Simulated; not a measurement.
# ScInF₆ and its competing phases

All numbers below come from DFT PBE, scalar-relativistic, plane waves, PAW. Settings: cutoff 420 eV, Γ-centred meshes spaced at most about 0.3 Å⁻¹ (2π included), Gaussian smearing. No spin polarisation.

The zero of energy is the elements' standard structures at the same level (F₂ as a molecule); no fitted shifts are applied.

All energies are static (0 K, no zero-point motion).

The competitors are the elements and 7 reference phases of this chemical system (from databases or known types: InF3, Sc2In, Sc3In, ScF3, ScIn, ScIn2, ScIn3), relaxed at the same level; other known phases may be missing.

The candidate was reached from: random cell.

```cif
data_structure
_symmetry_space_group_name_H-M 'Fm-3m'
_symmetry_Int_Tables_number 225
_cell_length_a 8.2500
_cell_length_b 8.2500
_cell_length_c 8.2500
_cell_angle_alpha 90.000
_cell_angle_beta 90.000
_cell_angle_gamma 90.000
_cell_volume 561.52
loop_
_atom_site_label
_atom_site_type_symbol
_atom_site_symmetry_multiplicity
_atom_site_Wyckoff_symbol
_atom_site_fract_x
_atom_site_fract_y
_atom_site_fract_z
_atom_site_occupancy
Sc1 Sc 4 b 0.50000 0.00000 0.00000 1
In1 In 4 a 0.00000 0.00000 0.00000 1
F1 F 24 e 0.25420 0.00000 0.00000 1
```

Question: Is it stable, and against what?

Answer: Too close to call. Its formation energy is -3.230 eV/atom. The lowest competing mixture at this composition is this:

```
phase      space group             source  share of atoms  ΔE_f (eV/atom)
 InF3   R-3c (No. 167)                COD          0.5000          -2.493
 ScF3  Pm-3m (No. 221)  Materials Project          0.5000          -3.968
```

The mixture lies at -3.231 eV/atom, and the candidate lies level with it within the noise. The candidate matches no cell in the subsets of the Crystallography Open Database and the Materials Project at hand.
